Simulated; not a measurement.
Input:

Input:
```yaml
crystal:
  lattice:
    - [6.578501607, 0.0, 0.0]
    - [-3.2892508035, 5.6971495105, 0.0]
    - [0.0, 0.0, 6.1318691729]
  atoms:
    - { symbol: Bi, position: [0.0, 0.0, 0.3497749683] }
    - { symbol: Bi, position: [0.6666666667, 0.3333333333, 0.2164143836] }
    - { symbol: Bi, position: [0.3333333333, 0.6666666667, 0.2164143836] }
    - { symbol: Bi, position: [0.6072218189, 0.0, 0.725761333] }
    - { symbol: Bi, position: [0.0, 0.6072218189, 0.725761333] }
    - { symbol: Bi, position: [0.3927781811, 0.3927781811, 0.725761333] }
    - { symbol: Pt, position: [0.2590739418, 0.0, 0.9994674218] }
    - { symbol: Pt, position: [0.0, 0.2590739418, 0.9994674218] }
    - { symbol: Pt, position: [0.7409260582, 0.7409260582, 0.9994674218] }
kpoints:
  mp_grid: { grid: [7, 7, 7] }
  band_path:
    path:
      - [[0.0, 0.0, 0.0], [0.5, 0.0, 0.0], [0.3333333333, 0.3333333333, 0.0], [0.0, 0.0, 0.0], [0.0, 0.0, 0.5], [0.5, 0.0, 0.5], [0.3333333333, 0.3333333333, 0.5], [0.0, 0.0, 0.5]]  # Γ-M-K-Γ-A-L-H-A
      - [[0.5, 0.0, 0.5], [0.5, 0.0, 0.0]]  # L-M
      - [[0.3333333333, 0.3333333333, 0.5], [0.3333333333, 0.3333333333, 0.0], [0.3333333333, 0.3333333333, -0.5]]  # H-K-H_2
    npoints: 11
basis: { xc_grid: 2 }
hamiltonian:
  xc: pbesol
  pseudopotentials: { kind: paw }
scf:
  n_extra_bands: 18
  convergence: { dr2_threshold: 0.0000000001 }
  occupations: { method: gaussian, width: 0.1 }
checkpoint: { write: metal.run }
output:
  forces: true
  stress: true
  eigenvalues: true
  cutoff_correction: 700 eV
  dos:
    e_range: [-15.0, 12.0]
    de: 0.05
    nscf_kmesh: { grid: [11, 11, 10] }
    projected: { site_lists: { cell: [Bi, Pt] } }
```

Output (shortened):

```
Pseudopotential: Bi, paw, valence charge 15
Pseudopotential: Pt, paw, valence charge 18
Functional definition: PBEsol
Crystal: 9 atoms, lattice volume = 229.815 Å³
Basis set: ecut = 420 eV, 4425 PW (Γ), exchange–correlation on 90×90×90 points (8 copies of the dense FFT grid, shifted against one another)
Bands: 90, of which v1, the nominal top of the filled ones, is band 72 counted from 1 (71 counted from 0)
Symmetry: 6 space group operations
Space group: P31m (ITA 157), of the structure as read, at distance tolerance 6.1e-5 Å
k-points: 44 of 343 (time reversal used)
SCF iter   1: F=—  HF=-110605.599772 eV  |F-HF|=—  |Δ(HF+E_count)|=         —  Δρ=4.73e-3  dr2=6.21e-2  ethr=1.77e-3  ⟨swp⟩=6.1  Hψ=14997  notcnv=0  defer=182
preconditioner: auto → Kerker (q_TF=auto, 2.524 Å⁻¹)
SCF iter   2: F=—  HF=-110605.592697 eV  |F-HF|=—  |Δ(HF+E_count)|=   7.08e-3  Δρ=2.43e-3  dr2=1.66e-2  ethr=4.31e-5  ⟨swp⟩=1.0  Hψ=4576  notcnv=0  defer=196
SCF iter   3: F=—  HF=-110605.590050 eV  |F-HF|=—  |Δ(HF+E_count)|=   2.65e-3  Δρ=4.41e-4  dr2=5.22e-4  ethr=1.15e-5  ⟨swp⟩=2.0  Hψ=4602  notcnv=0  defer=196
SCF iter   4: F=—  HF=-110605.590007 eV  |F-HF|=—  |Δ(HF+E_count)|=   4.32e-5  Δρ=1.35e-4  dr2=7.86e-5  ethr=3.63e-7  ⟨swp⟩=2.2  Hψ=6564  notcnv=0  defer=196
SCF iter   5: F=—  HF=-110605.590014 eV  |F-HF|=—  |Δ(HF+E_count)|=   6.66e-6  Δρ=4.27e-5  dr2=7.89e-6  ethr=5.46e-8  ⟨swp⟩=2.0  Hψ=4569  notcnv=0  defer=196
SCF iter   6: F=—  HF=-110605.589806 eV  |F-HF|=—  |Δ(HF+E_count)|=   2.08e-4  Δρ=1.43e-5  dr2=8.94e-7  ethr=5.48e-9  ⟨swp⟩=2.0  Hψ=4788  notcnv=0  defer=196
SCF iter   7: F=—  HF=-110605.589806 eV  |F-HF|=—  |Δ(HF+E_count)|=   1.30e-7  Δρ=4.62e-6  dr2=8.81e-8  ethr=6.21e-10  ⟨swp⟩=2.7  Hψ=5987  notcnv=0  defer=196
SCF iter   8: F=—  HF=-110605.589806 eV  |F-HF|=—  |Δ(HF+E_count)|=   1.17e-8  Δρ=1.23e-6  dr2=6.69e-9  ethr=6.12e-11  ⟨swp⟩=2.7  Hψ=6369  notcnv=0  defer=196
SCF iter  10: F=-110605.589806 eV  HF=-110605.589806 eV  |F-HF|=5.82e-11  |Δ(HF+E_count)|=  2.18e-10  Δρ=1.27e-7  dr2=8.52e-11  ethr=1.00e-12  ⟨swp⟩=11.0  Hψ=21230  notcnv=0
SCF 1 converged in 10 iterations: F = -110605.589806 eV  dr2 = 8.52e-11
NSCF: frozen V_eff on 113 k-points
NSCF: frozen V_eff on 136 k-points
SCF converged after 10 iterations
Free energy (F): -110605.589806 eV
Harris-Foulkes:  -110605.589806 eV  (|F-HF|=5.82e-11)
Internal energy: -110605.575535 eV  (E = F + TS)
E sigma→0 (E₀):  -110605.582670 eV
Entropy (-TS):   -0.014271 eV (-1.586 meV/atom)
Estimated correction to a cutoff of 700 eV: -0.014828 eV
Fermi energy:    13.966201 eV
--- Per-component energies (eV) ---
  E_band       = -1191.760070
  E_kinetic    = 3737.694459
  E_local      = -16166.418819  (includes V_loc(G=0)·N_el)
  E_nonlocal   = 3983.909933
  E_hartree    = 5816.297732
  E_xc         = -1684.777802
  E_vxc        = -1775.228214  (∫ρ·V_xc dr)
  E_paw        = -91011.184774  (= ΣΔE_a)
  E_vpaw       = -2604.310022  (= ΣTr[D̂ρ^β])
  E_aug_tail   = -0.002216  (compensation charges beyond the density's cutoff)
  E_ewald      = -15282.493505
  E_core_change = 1.399457  (= ΣΔE_core)
  E_smearing   = -0.014271  (= −TS)
  E_closure    = 0.000000  (closes the sum)
  Σ components = -110605.589806   (vs F -110605.589806, Δ=0.00e0)
  [band-id]    e_kinetic+e_local+e_nonlocal+2·e_hartree+e_vxc+e_vpaw+e_augmentation_tail = -1191.759415   (vs E_band -1191.760070, Δ=6.55e-4)
--- Forces (eV/Å), atoms counted from 1 ---
  atom   1  Bi     0.00000000     0.00000000     0.00017042
  atom   2  Bi     0.00000000     0.00000000     0.00028382
  atom   3  Bi     0.00000000     0.00000000     0.00028382
  atom   4  Bi     0.00006938     0.00000000     0.00016150
  atom   5  Bi    -0.00003469     0.00006009     0.00016150
  atom   6  Bi    -0.00003469    -0.00006009     0.00016150
  atom   7  Pt    -0.00038846     0.00000000    -0.00040752
  atom   8  Pt     0.00019423    -0.00033641    -0.00040752
  atom   9  Pt     0.00019423     0.00033641    -0.00040752
  max |Σ_I F_I| component: 3.22e-9 eV/Å
--- Stress (GPa, compression-positive) ---
       -0.000012       0.000000       0.000000
        0.000000      -0.000012       0.000000
        0.000000       0.000000       0.000658
  P = ⅓ Tr σ = 0.0002 GPa (0.002 kbar)
--- Band table (eV; the first three rows and the last of 44) ---
  k-point 0: bands = ["-84.5892", "-84.5859", "-84.5859", "-38.8889", "-38.8433", "-38.8433", "-38.7986", "-38.7986", "-38.7728", "-38.7585", "-38.7260", "-38.7260", "-8.9649", "-8.9649", "-8.9559", "-8.9367", "-8.9358", "-8.9358", "-8.9175", "-8.9175", …
  k-point 1: bands = ["-84.5892", "-84.5859", "-84.5859", "-38.8889", "-38.8433", "-38.8433", "-38.7986", "-38.7986", "-38.7728", "-38.7585", "-38.7260", "-38.7260", "-8.9634", "-8.9634", "-8.9558", "-8.9425", "-8.9333", "-8.9333", "-8.9155", "-8.9155", …
  k-point 2: bands = ["-84.5892", "-84.5859", "-84.5859", "-38.8889", "-38.8433", "-38.8433", "-38.7987", "-38.7987", "-38.7728", "-38.7585", "-38.7260", "-38.7260", "-8.9607", "-8.9607", "-8.9555", "-8.9534", "-8.9261", "-8.9261", "-8.9106", "-8.9106", …
  k-point 43: bands = ["-84.5891", "-84.5859", "-84.5859", "-38.8887", "-38.8432", "-38.8431", "-38.7990", "-38.7990", "-38.7723", "-38.7583", "-38.7263", "-38.7262", "-8.9835", "-8.9791", "-8.9378", "-8.9351", "-8.9320", "-8.9172", "-8.9127", "-8.9098", …
```

Cost: about 8 core-minutes (a rough figure) on shared cores.

The workflow started from a Materials Project entry (that database holds measured and hypothetical structures alike); the Crystallography Open Database copy checked does not list it. COD files the formula under space group No. 205, so this cell is another polymorph or a model. Its standing as an ambient phase is unchecked. The cell was relaxed with PBEsol under the symmetry of its start; of distortions, only those at the zone centre were tested. No spin polarisation was allowed. Spin–orbit coupling is left out wherever it is not named.

Potentials: the later of the program's two PAW sets.

The program is a plane-wave DFT code.
